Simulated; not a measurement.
Question: Each is relaxed and computed with plane-wave PAW HSE06. Which is the only one with a gap?
A) LiBr, rock salt
B) TiGe, rock salt
C) HfSi, rock salt
D) ZrSi, rock salt

Answer: A, LiBr, rock salt. LiBr: gap 6.22 eV; HfSi: metal; ZrSi: metal; TiGe: metal. Constructed cells (a structure type filled with these elements, in neither database checked): HfSi, rock salt; ZrSi, rock salt; TiGe, rock salt. All cells were relaxed under the symmetry of their starts (and spin orders); stability against distortions was not tested throughout. Rows with no word on spin ran without spin polarisation. Spin–orbit coupling is left out wherever it is not named.

Potentials: the later of the program's two PAW sets.
